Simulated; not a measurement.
**Does relaxation matter for the field gradients of SiC with Nb replacing C?**

Start: a supercell of SiC (zinc blende type, F-43m) built from a structure deposited in the COD, with all atoms left at the host's positions.

Space group F-43m (No. 216); a = 13.0740 Å.

```
site  Wyckoff  site symmetry       x       y       z
 Si1      16e            .3m  0.4167  0.0833  0.4167
 Si3      24g           2.mm  0.7500  0.0833  0.7500
 Si5      48h            ..m  0.7500  0.9167  0.5833
Si14       4d           -43m  0.7500  0.7500  0.7500
Si18      16e            .3m  0.0833  0.5833  0.9167
  Nb       4a           -43m  0.5000  0.0000  0.5000
 C29      48h            ..m  0.6667  0.0000  0.6667
 C32      16e            .3m  0.8333  0.8333  0.6667
 C36      16e            .3m  0.1667  0.6667  0.8333
 C42      24f           2.mm  0.0000  0.6667  0.0000
```

One atom of each set is listed; the run and its k-mesh use a cell of 54 atoms with edges of 9.24, 9.24, 9.24 Å.

Method: Kohn–Sham DFT, PBE, plane waves and PAW, scalar-relativistic, 420 eV cutoff, Γ-centred 3×3×3 k-points, Fermi–Dirac smearing 0.01 eV, cell charge +1.

The largest force at the start is 15 eV/Å. Relaxing the ions at fixed cell moves them by 0.452 Å at most (atom 10, Si) and 0.127 Å rms.

```tsv
site	moved (Å)	first shell before	first shell after	V_zz before (10²¹ V/m²)	η before
Si1	0.452	1 Nb at 1.89 Å, 3 C at 1.89 Å	3 C at 1.85 Å	0.58	0.00
Si3	0.006	4 C at 1.89 Å	4 C at 1.86–1.89 Å	1.28	0.10
Si5	0.017	4 C at 1.89 Å	4 C at 1.88 Å	-0.35	0.42
Si18	0.003	4 C at 1.89 Å	4 C at 1.89 Å	0.060	0.00
Nb	0.000	4 Si at 1.89 Å	4 Si at 2.34 Å	0.00	–
C29	0.064	4 Si at 1.89 Å	4 Si at 1.85–1.88 Å	1.44	0.15
C32	0.001	4 Si at 1.89 Å	4 Si at 1.88–1.89 Å	-0.090	0.00
C36	0.005	4 Si at 1.89 Å	4 Si at 1.89 Å	-0.11	0.00
C42	0.001	4 Si at 1.89 Å	4 Si at 1.88–1.89 Å	-0.032	0.49
```

Question: What are V_zz and η after the relaxation?

Answer: 

| site | V_zz after | η after | change of V_zz |
| --- | --- | --- | --- |
| Si1 | -2.68 | 0.00 | -3.26 |
| Si3 | 1.46 | 0.88 | +0.18 |
| Si5 | -0.69 | 0.45 | -0.34 |
| Si18 | 0.067 | 0.00 | +0.01 |
| Nb | 0.00 | – | 0.00 |
| C29 | 0.78 | 0.52 | – |
| C32 | 0.050 | 0.00 | +0.14 |
| C36 | -0.20 | 0.00 | -0.09 |
| C42 | 0.023 | 0.56 | – |

The largest change of V_zz along a kept axis is on Si1, from 0.58 to -2.68. On Si3 V_xx and V_yy change places (or their axes turn by over 50°), so the two values of η hide a larger change. V_zz changes sign on Si1 (same axis), C32 (same axis). On C29, C42 the largest principal value lies along another axis in the second run, so the two V_zz can't be compared directly. Other sites without a gradient aren't listed.

The run isn't spin-polarised, and a state with spin may lie lower. The defect repeats with the cell of 54 atoms, so it feels its images: sites between two images don't show the values beside a lone defect, and zeros or small values of η there can come from the images' arrangement. A uniform background compensates the cell's charge. The defect cell has no gap above 0.1 eV on its mesh, so the values can hang on the smearing and the k-mesh.
Before: Without spin–orbit coupling (the program notes it for Nb) the gradients can shift by some per cent, and by up to a factor of two, as the program warns. The cell keeps the host's lattice, where the PBE pressure is 16 GPa (in a charged cell this depends on the convention for the mean potential). The neighbours have not yet relaxed around the defect (largest force 15 eV/Å), so the values at and beside it are those of a strained start, not of the defect in a real crystal.
After: The relaxation keeps the site symmetry -43m of the start, so the impurity can't leave its site; a distortion that would localise the partly filled state isn't explored. The cell keeps the host's lattice, where the PBE pressure is 12 GPa (in a charged cell this depends on the convention for the mean potential).

Of two timed runs behind this (inputs of 54 atoms), the shorter took 74 s of wall time and the longer 4.5 min, on one thread of Arm Neoverse V1. Launch command: `dft run input.yaml --threads 1 --pin off --max-ram 3072MiB --backend cpu --events-out ev --progress --plain --runs-dir out`. The machines were shared, so the times are rough. The program was a development build.
